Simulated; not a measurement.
One crystal and one scan (frozen-phonon scan) at two levels, r2SCAN (plane waves to 500 eV, PAW, scalar-relativistic) and PBE (plane waves to 420 eV, PAW, scalar-relativistic), each from its own relaxed cell and on its own mesh. The cell shown is that of r2SCAN.

ZrN (rock salt)

```xyz
2
Lattice="0.0000 2.2932 2.2932 2.2932 0.0000 2.2932 2.2932 2.2932 0.0000" Properties=species:S:1:pos:R:3 pbc="T T T"
N      0.0000     0.0000     0.0000
Zr     2.2932     2.2932     2.2932
```

A phonon eigenvector at Γ is frozen into this cell: atom i moves by Q times the vector below, so Q is the largest atomic displacement, in Å. The cell is held. It is one choice among 3 degenerate patterns.

| atom | x | y | z |
|---|---|---|---|
| N1 | 0.000 | 0.000 | 1.000 |
| Zr2 | 0.000 | 0.000 | -0.154 |

The PAW data are the program's earlier set. ZrN is run without spin polarisation. ZrN was relaxed with its symmetry unable to fall. With partly filled bands, energies and forces of such displacements shift with the k mesh and the smearing. Percentages come from the unrounded values. Both scans cover Q from -0.100 to 0.100 Å.

Results of r2SCAN:

| Quantity | Value |
|---|---|
| Lattice constant a (Å) | 4.586 |
| Energy at Q = 0.100 Å (meV/cell) | 70 |
| Harmonic wavenumber from the curvature (finite differences) (cm⁻¹ (negative: imaginary)) | 485 |
| Space group of the distorted cell | I4mm (No. 107), lowered from Fm-3m |
| Symmetry of the curve | even: the same for both signs |
| Shape of the curve | a single well with its minimum at or next to zero displacement |

**Question.** What does PBE give for the same quantities?

**Answer.** 
```json
[
 {"quantity": "Lattice constant a (Å)", "PBE": "4.595", "r2SCAN − PBE": "-0.009 (-0.2 %)"},
 {"quantity": "Energy at Q = 0.100 Å (meV/cell)", "PBE": "67", "r2SCAN − PBE": "+3 (+4 %)"},
 {"quantity": "Harmonic wavenumber from the curvature (finite differences) (cm⁻¹ (negative: imaginary))", "PBE": "476", "r2SCAN − PBE": "+9 (+2.1 %)"}
]
```

r2SCAN gives the higher value for: energy at Q = 0.100 Å; harmonic wavenumber from the curvature. They agree on: lattice constant a (within 0.2 %). Both give the same space group of the distorted cell: I4mm (No. 107), lowered from Fm-3m.

(A displaced cell: forces are minus the slopes of the energy, force constants its curvatures, and phonons follow from these.)
